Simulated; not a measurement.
A run. Input:

Input:
```yaml
crystal:
  lattice:
    - [4.5064387522, 0.0, 0.0]
    - [0.0, 4.5064387522, 0.0]
    - [0.0, 0.0, 4.5064387522]
  atoms:
    - { symbol: Mg, position: [0.5, 0.5, 0.0] }
    - { symbol: Mg, position: [0.0, 0.5, 0.5] }
    - { symbol: Mg, position: [0.5, 0.0, 0.5] }
    - { symbol: Sc, position: [0.0, 0.0, 0.0] }
kpoints:
  mp_grid: { grid: [9, 9, 9] }
hamiltonian:
  xc: r2scan
  pseudopotentials: { kind: paw }
scf:
  occupations: { method: gaussian, width: 0.1 }
relax:
  f_tol: 0.01
  max_steps: 60
  cell: { stress_tol: 0.008 }
output: { eigenvalues: true }
```

Output (shortened):

```
Pseudopotential: Mg, paw, valence charge 10
Pseudopotential: Sc, paw, valence charge 11
Functional definition: r2SCAN
Crystal: 4 atoms, lattice volume = 91.517 Å³
Basis set: ecut = 500 eV, 2325 PW (Γ), exchange–correlation on 144×144×144 points (64 copies of the dense FFT grid, shifted against one another)
Bands: 25, of which v1, the nominal top of the filled ones, is band 21 counted from 1 (20 counted from 0)
Symmetry: 48 space group operations
Space group: Pm-3m (ITA 221), of the structure as read, at distance tolerance 4.5e-5 Å
k-points: 35 of 729
SCF iter   1: F=—  HF=-7919.960106 eV  |F-HF|=—  |Δ(HF+E_count)|=         —  Δρ=1.30e-2  dr2=2.69e-1  dr2_τ=3.47e-3  ethr=1.77e-3  ⟨swp⟩=4.5  Hψ=3198  notcnv=0
preconditioner: auto → Kerker (q_TF=auto, 2.387 Å⁻¹)
SCF iter   2: F=—  HF=-7919.941753 eV  |F-HF|=—  |Δ(HF+E_count)|=   1.84e-2  Δρ=3.91e-3  dr2=2.84e-2  dr2_τ=1.85e-3  ethr=6.56e-4  ⟨swp⟩=2.2  Hψ=1604  notcnv=0  defer=4
SCF iter   3: F=—  HF=-7919.940670 eV  |F-HF|=—  |Δ(HF+E_count)|=   1.08e-3  Δρ=1.60e-3  dr2=3.66e-3  dr2_τ=1.66e-4  ethr=6.92e-5  ⟨swp⟩=2.0  Hψ=1094  notcnv=0  defer=4
SCF iter   4: F=—  HF=-7919.941409 eV  |F-HF|=—  |Δ(HF+E_count)|=   7.39e-4  Δρ=4.24e-4  dr2=4.23e-4  dr2_τ=3.43e-6  ethr=8.92e-6  ⟨swp⟩=2.0  Hψ=1220  notcnv=0  defer=4
SCF iter   5: F=—  HF=-7919.941352 eV  |F-HF|=—  |Δ(HF+E_count)|=   5.70e-5  Δρ=1.00e-4  dr2=8.36e-6  dr2_τ=4.95e-7  ethr=1.03e-6  ⟨swp⟩=2.0  Hψ=1036  notcnv=0  defer=4
SCF iter   6: F=—  HF=-7919.941352 eV  |F-HF|=—  |Δ(HF+E_count)|=   1.08e-7  Δρ=2.02e-5  dr2=4.62e-7  dr2_τ=1.02e-8  ethr=2.04e-8  ⟨swp⟩=2.1  Hψ=1166  notcnv=0  defer=4
SCF iter   7: F=-7919.941352 eV  HF=-7919.941352 eV  |F-HF|=4.68e-8  |Δ(HF+E_count)|=   1.17e-7  Δρ=5.75e-6  dr2=6.86e-8  dr2_τ=6.84e-10  ethr=2.44e-10  ⟨swp⟩=5.7  Hψ=3224  notcnv=0
SCF 1 converged in 7 iterations: F = -7919.941352 eV  dr2 = 6.86e-8
relax step   1: F+E_penalty+E_count = -7919.94135189 eV  Δ(F+E_penalty+E_count) = +0.000e0 eV  max|allowed force component| = 0.0 eV/Å  Δτ_max = 0.0000 Å  P = +0.002 GPa  Ω = 91.517 Å³  (7 SCF iters, dr2 threshold 1.00e-7 eV, accepted)
Crystal: 4 atoms, lattice volume = 91.517 Å³
iter 1 solved again at ethr=1.12e-8 eV; its pass at ethr=3.10e-3 eV (dr2=4.61e-6 eV) is discarded
SCF iter   1: F=—  HF=-7919.941352 eV  |F-HF|=—  |Δ(HF+E_count)|=         —  Δρ=5.75e-6  dr2=6.87e-8  dr2_τ=6.67e-10  ethr=1.12e-8  ⟨swp⟩=5.2  Hψ=5811  notcnv=0
preconditioner: auto → Kerker (q_TF=auto, 2.387 Å⁻¹)
SCF iter   2: F=—  HF=-7919.941352 eV  |F-HF|=—  |Δ(HF+E_count)|=   3.79e-7  Δρ=2.75e-6  dr2=1.17e-8  dr2_τ=4.65e-10  ethr=1.68e-10  ⟨swp⟩=2.1  Hψ=1265  notcnv=0
SCF iter   3: F=—  HF=-7919.941352 eV  |F-HF|=—  |Δ(HF+E_count)|=  1.35e-10  Δρ=1.34e-6  dr2=2.29e-9  dr2_τ=5.97e-11  ethr=2.86e-11  ⟨swp⟩=1.8  Hψ=955  notcnv=0
SCF iter   4: F=—  HF=-7919.941352 eV  |F-HF|=—  |Δ(HF+E_count)|=  2.39e-10  Δρ=1.75e-7  dr2=3.61e-11  dr2_τ=8.16e-13  ethr=5.59e-12  ⟨swp⟩=1.9  Hψ=977  notcnv=0
SCF iter   5: F=—  HF=-7919.941352 eV  |F-HF|=—  |Δ(HF+E_count)|=  9.09e-13  Δρ=4.27e-8  dr2=2.33e-12  dr2_τ=5.36e-14  ethr=1.00e-12  ⟨swp⟩=1.1  Hψ=881  notcnv=0
SCF iter   6: F=-7919.941352 eV  HF=-7919.941352 eV  |F-HF|=2.73e-12  |Δ(HF+E_count)|=  4.55e-12  Δρ=1.35e-8  dr2=3.30e-13  dr2_τ=4.19e-15  ethr=1.00e-12  ⟨swp⟩=5.0  Hψ=3314  notcnv=0
SCF 2 converged in 6 iterations: F = -7919.941352 eV  dr2 = 3.30e-13
relax step   2: F+E_penalty+E_count = -7919.94135193 eV  Δ(F+E_penalty+E_count) = -3.713e-8 eV  max|allowed force component| = 0.0 eV/Å  Δτ_max = 0.0000 Å  P = +0.002 GPa  Ω = 91.517 Å³  stress off target by 2.27e-3 GPa  SCF on the basis re-selected at this …
basis re-selected at this cell: Δ(F+E_penalty+E_count) = -3.713e-8 eV, ΔP = +0.000 GPa vs the last step
the relaxation is at rest under the 48 symmetry operations that the run kept from its start: a minimum is not shown …
SCF converged after 6 iterations
Stability not checked: this state was not tested for a lower state beside it, because too few of the mixer's solves of this state at the end of the SCF gave a …
Free energy (F): -7919.941352 eV
Harris-Foulkes:  -7919.941352 eV  (|F-HF|=2.73e-12)
Internal energy: -7919.919077 eV  (E = F + TS)
E sigma→0 (E₀):  -7919.930214 eV
Entropy (-TS):   -0.022275 eV (-5.569 meV/atom)
Fermi energy:    6.643851 eV
--- Per-component energies (eV) ---
  E_band       = -1284.460321
  E_kinetic    = 483.253991
  E_local      = -5672.555578  (includes V_loc(G=0)·N_el)
  E_nonlocal   = 369.841412
  E_hartree    = 2012.518628
  E_xc         = -179.329037
  E_vxc        = -256.500991  (∫ρ·V_xc dr)
  E_paw        = -1852.248871  (= ΣΔE_a)
  E_vpaw       = -250.387810  (= ΣTr[D̂ρ^β])
  E_aug_tail   = 0.000001  (compensation charges beyond the density's cutoff)
  E_vtau       = 16.851369  (kinetic-family band-sum trace: ∫τ·v_τ [+ j·A + Jᵃ·Aᵃ] dr)
  E_ewald      = -3081.082507
  E_core_change = -0.317116  (= ΣΔE_core)
  E_smearing   = -0.022275  (= −TS)
  E_closure    =  0.000000  (closes the sum)
  Σ components = -7919.941352   (vs F -7919.941352, Δ=0.00e0)
  [band-id]    e_kinetic+e_local+e_nonlocal+2·e_hartree+e_vxc+e_vpaw+e_augmentation_tail+e_vtau = -1284.460349   (vs E_band -1284.460321, Δ=-2.76e-5)
--- Forces (eV/Å), atoms counted from 1 ---
  atom   1  Mg     0.00000000     0.00000000     0.00000000
  atom   2  Mg     0.00000000     0.00000000     0.00000000
  atom   3  Mg     0.00000000     0.00000000     0.00000000
  atom   4  Sc     0.00000000     0.00000000     0.00000000
  max |Σ_I F_I| component: 0.0 eV/Å
--- Stress (GPa, compression-positive) ---
        0.002269       0.000000       0.000000
        0.000000       0.002269       0.000000
        0.000000       0.000000       0.002269
  P = ⅓ Tr σ = 0.0023 GPa (0.023 kbar)
--- Band table (eV; the first three rows and the last of 35) ---
  k-point 0: bands = ["-71.7694", "-71.7664", "-71.7664", "-45.3910", "-36.8868", "-36.8868", "-36.8868", "-36.8580", "-36.8580", "-36.8580", "-36.8560", "-36.8560", "-36.8560", "-23.0250", "-23.0250", "-23.0250", "-0.2099", "5.9383", "5.9383", "7.0134", …
  k-point 1: bands = ["-71.7693", "-71.7664", "-71.7664", "-45.3910", "-36.8865", "-36.8865", "-36.8863", "-36.8581", "-36.8581", "-36.8580", "-36.8565", "-36.8561", "-36.8561", "-23.0260", "-23.0250", "-23.0250", "-0.1086", "5.3889", "5.9865", "6.9687", …
  k-point 2: bands = ["-71.7691", "-71.7667", "-71.7663", "-45.3909", "-36.8857", "-36.8857", "-36.8849", "-36.8585", "-36.8585", "-36.8580", "-36.8580", "-36.8565", "-36.8565", "-23.0283", "-23.0248", "-23.0248", "0.1933", "4.3273", "6.1166", "6.8707", …
  k-point 34: bands = ["-71.7674", "-71.7673", "-71.7673", "-45.3903", "-36.9009", "-36.8717", "-36.8717", "-36.8698", "-36.8697", "-36.8697", "-36.8501", "-36.8501", "-36.8501", "-23.0309", "-23.0308", "-23.0308", "4.0468", "4.7175", "4.7175", "5.1579", …
--- Relaxed structure (1 steps of the walk, 1 accepted, 1 SCFs on fresh bases) ---
  F+E_penalty+E_count = -7919.94135193 eV   max|allowed force component| = 0.0 eV/Å   (the final SCF, on the basis selected at the relaxed cell)
  cell:  # Å, volume = 91.5167 Å³
    - [4.5064387522, 0.0, 0.0]
    - [0.0, 4.5064387522, 0.0]
    - [0.0, 0.0, 4.5064387522]
  atoms:
    - { symbol: Mg, position: [0.49999999999999994, 0.49999999999999994, 0.0] }
    - { symbol: Mg, position: [0.0, 0.49999999999999994, 0.49999999999999994] }
    - { symbol: Mg, position: [0.49999999999999994, 0.0, 0.49999999999999994] }
    - { symbol: Sc, position: [0.0, 0.0, 0.0] }
```

Cost: very roughly 25 core-seconds on shared cores.

The workflow started from a Materials Project entry (that database holds measured and hypothetical structures alike); the Crystallography Open Database copy checked does not list it. With Mg and Sc taken as one species the cell has the higher symmetry Fm-3m, so it may be an ordered model of a mixed-site phase. Its standing as an ambient phase is unchecked. The r²SCAN relaxation kept the symmetry of its start; whether a distortion lowers the energy is not shown. The run is not spin-polarised.

Potentials: the later of the program's two PAW sets.

The program is a plane-wave DFT code.
